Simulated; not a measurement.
Relaxation of ZnCd₃

Level of theory: DFT PBEsol, scalar-relativistic, plane waves, PAW. Settings: 420 eV cutoff, 10×10×10 k-mesh, Gaussian smearing of 0.10 eV, no spin polarisation.

What was changed: 3 of 4 Zn sites taken by Cd, cell and atoms relaxed.

Command:

```bash
dft run input.yaml --threads 1 --pin off --max-ram 2560MiB --backend cpu --events-out ev --progress --plain --runs-dir out
```

Input:

```yaml
crystal:
  lattice:
    - [4.243529843, 0.0, 0.0]
    - [0.0, -4.243529843, 0.0]
    - [0.0, 0.0, -4.243529843]
  atoms:
    - { symbol: Zn, position: [0.0, 0.5, 0.5] }
    - { symbol: Cd, position: [0.5, 0.0, 0.5] }
    - { symbol: Cd, position: [0.5, 0.5, 0.0] }
    - { symbol: Cd, position: [0.0, 0.0, 0.0] }
basis:
  ecutwfc: 420
kpoints:
  mp_grid: { grid: [10, 10, 10] }
hamiltonian:
  xc: pbesol
scf:
  occupations: { method: gaussian, width: 0.1 }
output:
  forces: true
  stress: true
  eigenvalues: true
relax:
  adjacent_minimum: "off"
  f_tol: 0.015
  max_steps: 60
  cell: { stress_tol: 0.15 }
```

F is the free energy. Steps run on the plane waves of an earlier cell, but the last one, and at times one on the way, on a freshly chosen basis, so a repeated geometry can differ a little in energy.

Steps:

| step | F − F(1) (eV) | largest force component (eV/Å) | V (Å³/atom) | P (GPa) |
| --- | --- | --- | --- | --- |
| 1 | 0.0000 | 0.000 | 19.104 | 1.05 |
| 2 | -0.0023 | 0.000 | 19.566 | -0.51 |
| 3 | -0.0035 | 0.000 | 19.412 | -0.02 |
| 4 | -0.0039 | 0.000 | 19.412 | -0.02 |

Relaxed structure:

```
CELL_PARAMETERS angstrom
4.26622 0.00000 0.00000
0.00000 -4.26622 0.00000
0.00000 0.00000 -4.26622
ATOMIC_POSITIONS crystal
Zn 0.00000 0.50000 0.50000
Cd 0.50000 0.00000 0.50000
Cd 0.50000 0.50000 0.00000
Cd 0.00000 0.00000 0.00000
```

It takes space group Pm-3m (No. 221, cubic). Conventional cell: a = 4.266 Å, b = 4.266 Å, c = 4.266 Å, α = 90.00°, β = 90.00°, γ = 90.00°. Zn (site symmetry m-3m) is surrounded by 12 Cd at 3.02 Å. Around Cd (site symmetry 4/mmm) lie 4 Zn at 3.02 Å and 8 Cd at 3.02 Å.

The run converged. The run took 38 s on 1 thread of Intel(R) Xeon(R) Platinum 8259CL CPU @ 2.50GHz (Skylake/Cascade Lake), with other jobs on the host, peak memory 0.51 GiB.